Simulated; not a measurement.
Sr2SeS as one 4-atom ordering (P4/mmm) on the rocksalt lattice, relaxed with r2SCAN: 8 runs, each a construction of maximally localised Wannier functions. The symmetry is P4/mmm (No. 123, tetragonal); a = 4.358 Å, c = 6.163 Å in the conventional setting, 29.26 Å³ an atom. S is surrounded by 6 Sr at 3.08 Å; Sr is surrounded by 4 Se at 3.08 Å and 2 S at 3.08 Å; Se is surrounded by 6 Sr at 3.08 Å; Sr is surrounded by 4 S at 3.08 Å and 2 Se at 3.08 Å. Values at 0 K without nuclear motion; spin polarisation is off, and the phase may be a hypothetical one.

```
CELL_PARAMETERS angstrom
4.35758 0.00000 0.00000
0.00000 4.35758 0.00000
0.00000 0.00000 6.16294
ATOMIC_POSITIONS crystal
S 0.00000 0.00000 0.00000
Sr 0.00000 0.00000 0.50000
Se 0.50000 0.50000 0.50000
Sr 0.50000 0.50000 0.00000
```

Windows count from the top of the filled bands; a dash means that no such window was set (without an outer window there is no disentanglement). Rows marked drawn have settings drawn at random (some not listed).

| functional | SCF mesh | trial orbitals | functions | mesh | window (eV) | frozen (eV) | settings | Ω total (Å²) | Ω invariant (Å²) | largest spread (Å²) | least projectability | interpolation miss of the model's filled bands (eV, to the nearest computed level) |
| --- | --- | --- | --- | --- | --- | --- | --- | --- | --- | --- | --- | --- |
| PBE | 4×4×4 | S s, S p, Se s, Se p | 8 | 4×4×4 | – | – | drawn | 14.82 | 12.57 | 1.99 | 0.93 | 0.069 |
| PBE | 4×4×4 | S s, S p, Se s, Se p | 8 | 4×4×2 | – | – | chosen | 14.19 | 11.99 | 1.91 | 0.93 | 0.160 |
| PBE | 4×4×4 | S s, S p, Se s, Se p | 8 | 6×6×4 | – | – | chosen | 15.28 | 13.01 | 2.04 | 0.93 | 0.019 |
| PBE | 4×4×4 | S p, Se p | 6 | 4×4×4 | – | – | chosen | 14.12 | 14.06 | 2.53 | 0.92 | 0.070 |
| r2SCAN | 4×4×4 | S s, S p, Se s, Se p | 8 | 4×4×4 | – | – | chosen | 14.35 | 12.10 | 1.92 | 0.94 | 0.056 |
| r2SCAN | 4×4×4 | S p, Se p | 6 | 4×4×4 | – | – | chosen | 13.64 | 13.59 | 2.44 | 0.93 | 0.057 |
| HSE06 | 4×4×4 | S s, S p, Se s, Se p | 8 | 4×4×4 | – | – | chosen | 14.40 | 12.14 | 1.93 | 0.94 | – |
| HSE06 | 4×4×4 | S p, Se p | 6 | 4×4×4 | – | – | chosen | 13.62 | 13.58 | 2.44 | 0.93 | – |

For S s, S p, Se s, Se p with PBE the spread goes 14.19 Å² (4×4×2), 15.28 Å² (6×6×4): finite differences on a coarse mesh understate it.

Spin-orbit coupling is left out.

Run times: 8 timed runs behind this (inputs of 4 atoms) took 3.3 s to 1.9 min of wall time each (median 5.8 s), on 4 threads of Arm Neoverse V2. Launch command: `dft run input.yaml --threads 4 --pin off --max-ram 3686MiB --backend cpu --events-out ev --progress --plain --runs-dir out`. The hosts were shared, so the times are rough. The program was a development build.
